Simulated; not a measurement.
Computed properties of Zr

Zr:
```cif
data_Zr
_chemical_formula_sum 'Zr1'
_space_group_name_H-M_alt 'P 1'
_space_group_IT_number 1
_cell_length_a 3.10185
_cell_length_b 3.10185
_cell_length_c 3.10185
_cell_angle_alpha 109.471
_cell_angle_beta 109.471
_cell_angle_gamma 109.471
loop_
_space_group_symop_operation_xyz
  'x, y, z'
loop_
_atom_site_label
_atom_site_type_symbol
_atom_site_fract_x
_atom_site_fract_y
_atom_site_fract_z
_atom_site_occupancy
Zr1 Zr 0.00000 0.00000 0.00000 1
```

Space group Im-3m (No. 229), bcc (W type); conventional cell a = b = c = 3.582 Å, α = β = γ = 90.00°.

Method: r²SCAN (plane waves, PAW). Structure relaxed to zero pressure with the same functional. Other levels are named where they apply.

Cell and energy:

* **Volume per atom**: 22.97 Å³
* **Density**: 6.59 g/cm³

Electronic structure:

- Electronic character: metallic (no gap)
- Density of states at the Fermi level: 1.7 states/eV per atom (mean over ±0.08 eV)
- Gap with spin–orbit coupling: none (metallic)

Mechanics:

- Bulk modulus (Birch–Murnaghan fit): 88.4 GPa
- Pressure derivative B′: 2.6
- Elastic constants (relaxed ions, GPa): C11 = 74.0, C12 = 94.2, C44 = 32.5
- Mechanical stability: unstable (C has a negative eigenvalue)

This is a known high-temperature phase of the composition, computed here at zero pressure and temperature. The cell was relaxed with r²SCAN under the symmetry of its start. The run is not spin-polarised. As this level gives no gap, shear constants depend on the k-mesh and smearing (Fermi–Dirac, 0.1 eV here). Spin–orbit coupling is left out wherever it is not named.

Potentials: the earlier of the program's two PAW sets.
